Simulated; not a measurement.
K$_{4}$Br$_{2}$O:
```yaml
crystal:
  lattice:
    - [-2.57082, 2.57082, 8.26215]
    - [2.57082, -2.57082, 8.26215]
    - [2.57082, 2.57082, -8.26215]
  atoms:
    - { symbol: K, position: [0.15439, 0.15439, 0.00000] }
    - { symbol: K, position: [0.84561, 0.84561, 0.00000] }
    - { symbol: K, position: [0.50000, 0.00000, 0.50000] }
    - { symbol: K, position: [0.00000, 0.50000, 0.50000] }
    - { symbol: Br, position: [0.35594, 0.35594, 0.00000] }
    - { symbol: Br, position: [0.64406, 0.64406, 0.00000] }
    - { symbol: O, position: [0.00000, 0.00000, 0.00000] }
```

Relaxed with r²SCAN. Special points in fractions of this cell's reciprocal vectors: Γ (0.000, 0.000, 0.000); X (0.000, 0.000, 0.500); P (0.250, 0.250, 0.250); N (0.000, 0.500, 0.000); M (0.500, 0.500, -0.500); S (0.274, 0.726, -0.274); S0 (-0.274, 0.274, 0.274); R (-0.048, 0.048, 0.500); G (0.500, 0.500, -0.048).

Q: List the band energies nearest the valence-band maximum at these points for the unnamed program at the r²SCAN level (PAW).

A: In eV from the valence-band maximum; about four levels below and three above (degenerate sets whole), none deeper than 8.9 eV; points with the same levels are listed once.

```json
[
 {"k": "Γ", "below": "-3.66 -0.45 0.00 0.00", "above": "1.41 3.40 3.62"},
 {"k": "X", "below": "-3.82 -0.91 -0.89 -0.69", "above": "3.75 3.92 4.28"},
 {"k": "P", "below": "-3.82 -0.90 -0.90 -0.70", "above": "3.83 3.83 4.29"},
 {"k": "N", "below": "-3.76 -0.80 -0.55 -0.11", "above": "3.22 3.52 4.81"},
 {"k": "M", "below": "-3.74 -3.74 -0.51 -0.01 -0.01", "above": "2.09 2.73 3.00"},
 {"k": "S", "below": "-3.75 -0.78 -0.55 -0.11", "above": "3.29 3.39 4.64"},
 {"k": "R", "below": "-3.82 -0.89 -0.87 -0.69", "above": "3.77 3.85 4.33"}
]
```

Space group I4/mmm. The workflow started from a Materials Project entry (that database holds measured and hypothetical structures alike); the Crystallography Open Database files this formula in space group No. 139, but the cells were not matched. Its standing as an ambient phase is unchecked. Symmetry was held in the r²SCAN relaxation; whether a distortion lowers the energy is not shown. Scalar-relativistic: spin–orbit coupling is off unless named, which matters more the heavier the elements.

Potentials: the later of the program's two PAW sets.
